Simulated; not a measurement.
A relaxation computed with an electronic-structure code, from input to last step.

```yaml
crystal:
  lattice:
    - [0.0, 5.8238935687, -5.8238935687]
    - [5.8238935687, 5.8238935687, 0.0]
    - [5.8238935687, 0.0, -5.8238935687]
  atoms:
    - { symbol: Sn, position: [0.5, 0.0, 0.0] }
    - { symbol: Cd, position: [1.0, 0.5, 0.0] }
    - { symbol: Cd, position: [1.0, 0.0, 0.0] }
    - { symbol: Cd, position: [0.5, 0.5, 0.5] }
    - { symbol: Cd, position: [0.5, 0.0, 0.5] }
    - { symbol: Cd, position: [1.0, 0.5, 0.5] }
    - { symbol: Cd, position: [1.0, 0.0, 0.5] }
    - { symbol: S, position: [0.375, 0.375, 0.375] }
    - { symbol: S, position: [0.375, 0.875, 0.375] }
    - { symbol: S, position: [0.875, 0.375, 0.375] }
    - { symbol: S, position: [0.875, 0.875, 0.375] }
    - { symbol: S, position: [0.375, 0.375, 0.875] }
    - { symbol: S, position: [0.375, 0.875, 0.875] }
    - { symbol: S, position: [0.875, 0.375, 0.875] }
    - { symbol: S, position: [0.875, 0.875, 0.875] }
basis:
  ecutwfc: 420
  xc_grid: 2
kpoints:
  mp_grid: { grid: [2, 2, 2], shift: [0.0, 0.0, 0.0] }
hamiltonian:
  xc: pbesol
scf:
  occupations: { method: gaussian, width: 0.02 }
output:
  forces: true
  stress: false
  eigenvalues: true
relax:
  adjacent_minimum: "off"
  f_tol: 0.02
  max_steps: 60
```

```bash
dft run input.yaml --threads 4 --pin off --max-ram 8192MiB --backend cpu --events-out ev --progress --plain --runs-dir out
```

Method: DFT PBEsol, scalar-relativistic, plane waves, PAW.

The cell holds a point defect: Sn after trading places with the vacancy, neutral.

Of 6 frames 6 are shown, positions in Å and forces in eV/Å; the SCF threshold varies from step to step.

```xyz
15
Lattice="0.0000 5.8239 -5.8239 5.8239 5.8239 0.0000 5.8239 0.0000 -5.8239" Properties=species:S:1:pos:R:3:forces:R:3 pbc="T T T" step=1 free_energy_over_end_meV_per_atom=45.58
Sn    0.0000    2.9119   -2.9119    0.0000    0.0000    1.3879
Cd    2.9119    8.7358   -5.8239   -0.7031   -0.7473    0.0233
Cd    0.0000    5.8239   -5.8239    0.7473    0.7031    0.0233
Cd    5.8239    5.8239   -5.8239   -0.7473   -0.7031    0.0233
Cd    2.9119    2.9119   -5.8239    0.7031    0.7473    0.0233
Cd    5.8239    8.7358   -8.7358    0.0000    0.0000   -0.6785
Cd    2.9119    5.8239   -8.7358    0.0000    0.0000    0.7055
S     4.3679    4.3679   -4.3679   -0.0807    0.0807    0.0140
S     7.2799    7.2799   -4.3679   -0.2601    0.2601    0.2070
S     4.3679    7.2799   -7.2799    0.0190    0.0190   -0.0237
S     7.2799   10.1918   -7.2799   -0.0190   -0.0190   -0.0237
S     7.2799    4.3679   -7.2799   -0.1692   -0.1692   -0.9514
S    10.1918    7.2799   -7.2799    0.1692    0.1692   -0.9514
S     7.2799    7.2799  -10.1918    0.0807   -0.0807    0.0140
S    10.1918   10.1918  -10.1918    0.2601   -0.2601    0.2070
15
Lattice="0.0000 5.8239 -5.8239 5.8239 5.8239 0.0000 5.8239 0.0000 -5.8239" Properties=species:S:1:pos:R:3:forces:R:3 pbc="T T T" step=2 free_energy_over_end_meV_per_atom=7.39
Sn    0.0000    2.9119   -2.7430    0.0000    0.0000   -0.6509
Cd    2.8023    8.6476   -5.8309   -0.0917   -0.2602    0.0987
Cd    0.0882    5.9336   -5.8309    0.2602    0.0917    0.0987
Cd    5.7357    5.7142   -5.8309   -0.2602   -0.0917    0.0987
Cd    3.0216    3.0002   -5.8309    0.0917    0.2602    0.0987
Cd    5.8239    8.7358   -8.8545    0.0000    0.0000   -0.2740
Cd    2.9119    5.8239   -8.6794    0.0000    0.0000    0.1014
S     4.2810    4.4548   -4.2676    0.0800   -0.0800   -0.1108
S     7.2298    7.3300   -4.3657   -0.1304    0.1304    0.3232
S     4.3911    7.3030   -7.2934   -0.0220   -0.0220    0.0000
S     7.2567   10.1687   -7.2934    0.0220    0.0220    0.0000
S     7.3225    4.4106   -7.4082   -0.0707   -0.0707    0.0028
S    10.1492    7.2372   -7.4082    0.0707    0.0707    0.0028
S     7.3668    7.1930  -10.0915   -0.0800    0.0800   -0.1108
S    10.2419   10.1417  -10.1896    0.1304   -0.1304    0.3232
15
Lattice="0.0000 5.8239 -5.8239 5.8239 5.8239 0.0000 5.8239 0.0000 -5.8239" Properties=species:S:1:pos:R:3:forces:R:3 pbc="T T T" step=3 free_energy_over_end_meV_per_atom=1.30
Sn    0.0000    2.9119   -2.8115    0.0000    0.0000   -0.1504
Cd    2.7880    8.5989   -5.8188   -0.0160   -0.0367   -0.0854
Cd    0.1369    5.9479   -5.8188    0.0367    0.0160   -0.0854
Cd    5.6870    5.6999   -5.8188   -0.0367   -0.0160   -0.0854
Cd    3.0359    3.0489   -5.8188    0.0160    0.0367   -0.0854
Cd    5.8239    8.7358   -8.9086    0.0000    0.0000   -0.1263
Cd    2.9119    5.8239   -8.6536    0.0000    0.0000    0.0978
S     4.2706    4.4652   -4.2520    0.0041   -0.0041    0.0941
S     7.2282    7.3315   -4.3444   -0.0556    0.0556    0.0363
S     4.3979    7.3098   -7.3041    0.0112    0.0112    0.0403
S     7.2499   10.1618   -7.3041   -0.0112   -0.0112    0.0403
S     7.2898    4.3778   -7.4102   -0.0222   -0.0222    0.0897
S    10.1819    7.2699   -7.4102    0.0222    0.0222    0.0897
S     7.3772    7.1825  -10.0759   -0.0041    0.0041    0.0941
S    10.2435   10.1401  -10.1683    0.0556   -0.0556    0.0363
15
Lattice="0.0000 5.8239 -5.8239 5.8239 5.8239 0.0000 5.8239 0.0000 -5.8239" Properties=species:S:1:pos:R:3:forces:R:3 pbc="T T T" step=4 free_energy_over_end_meV_per_atom=0.22
Sn    0.0000    2.9119   -2.8331    0.0000    0.0000   -0.0359
Cd    2.7826    8.5659   -5.8263    0.0122    0.0610   -0.0552
Cd    0.1699    5.9532   -5.8263   -0.0610   -0.0122   -0.0552
Cd    5.6540    5.6946   -5.8263    0.0610    0.0122   -0.0552
Cd    3.0413    3.0819   -5.8263   -0.0122   -0.0610   -0.0552
Cd    5.8239    8.7358   -8.9587    0.0000    0.0000   -0.0634
Cd    2.9119    5.8239   -8.6287    0.0000    0.0000   -0.0203
S     4.2524    4.4834   -4.2307   -0.0064    0.0064    0.0859
S     7.2218    7.3379   -4.3446    0.0242   -0.0242   -0.0094
S     4.4111    7.3230   -7.3145   -0.0195   -0.0195    0.0170
S     7.2367   10.1487   -7.3145    0.0195    0.0195    0.0170
S     7.2687    4.3567   -7.3825    0.0240    0.0240    0.0766
S    10.2030    7.2910   -7.3825   -0.0240   -0.0240    0.0766
S     7.3954    7.1644  -10.0545    0.0064   -0.0064    0.0859
S    10.2499   10.1338  -10.1685   -0.0242    0.0242   -0.0094
15
Lattice="0.0000 5.8239 -5.8239 5.8239 5.8239 0.0000 5.8239 0.0000 -5.8239" Properties=species:S:1:pos:R:3:forces:R:3 pbc="T T T" step=5 free_energy_over_end_meV_per_atom=0.01
Sn    0.0000    2.9119   -2.8363    0.0000    0.0000    0.0177
Cd    2.7834    8.5667   -5.8301    0.0020    0.0086   -0.0076
Cd    0.1691    5.9524   -5.8301   -0.0086   -0.0020   -0.0076
Cd    5.6548    5.6954   -5.8301    0.0086    0.0020   -0.0076
Cd    3.0405    3.0810   -5.8301   -0.0020   -0.0086   -0.0076
Cd    5.8239    8.7358   -8.9776    0.0000    0.0000   -0.0242
Cd    2.9119    5.8239   -8.6298    0.0000    0.0000    0.0022
S     4.2460    4.4899   -4.2238    0.0010   -0.0010    0.0189
S     7.2246    7.3351   -4.3440   -0.0039    0.0039   -0.0047
S     4.4113    7.3233   -7.3176   -0.0052   -0.0052    0.0099
S     7.2364   10.1484   -7.3176    0.0052    0.0052    0.0099
S     7.2669    4.3550   -7.3676   -0.0012   -0.0012   -0.0067
S    10.2047    7.2928   -7.3676    0.0012    0.0012   -0.0067
S     7.4018    7.1579  -10.0477   -0.0010    0.0010    0.0189
S    10.2471   10.1365  -10.1679    0.0039   -0.0039   -0.0047
15
Lattice="0.0000 5.8239 -5.8239 5.8239 5.8239 0.0000 5.8239 0.0000 -5.8239" Properties=species:S:1:pos:R:3:forces:R:3 pbc="T T T" step=6 free_energy_over_end_meV_per_atom=0.00
Sn    0.0000    2.9119   -2.8355    0.0000    0.0000    0.0071
Cd    2.7827    8.5679   -5.8304    0.0022   -0.0017   -0.0008
Cd    0.1679    5.9532   -5.8304    0.0017   -0.0022   -0.0008
Cd    5.6560    5.6946   -5.8304   -0.0017    0.0022   -0.0008
Cd    3.0412    3.0798   -5.8304   -0.0022    0.0017   -0.0008
Cd    5.8239    8.7358   -8.9821    0.0000    0.0000   -0.0014
Cd    2.9119    5.8239   -8.6295    0.0000    0.0000    0.0036
S     4.2450    4.4908   -4.2219    0.0027   -0.0027    0.0010
S     7.2236    7.3361   -4.3441    0.0037   -0.0037   -0.0026
S     4.4110    7.3229   -7.3161    0.0001    0.0001   -0.0015
S     7.2368   10.1487   -7.3161   -0.0001   -0.0001   -0.0015
S     7.2674    4.3555   -7.3687    0.0006    0.0006   -0.0001
S    10.2043    7.2923   -7.3687   -0.0006   -0.0006   -0.0001
S     7.4028    7.1569  -10.0458   -0.0027    0.0027    0.0010
S    10.2481   10.1355  -10.1680   -0.0037    0.0037   -0.0026
```

The run took 20 s on 4 threads of Intel(R) Xeon(R) Platinum 8175M CPU @ 2.50GHz (Skylake/Cascade Lake), on a shared host, peak memory 1.3 GiB.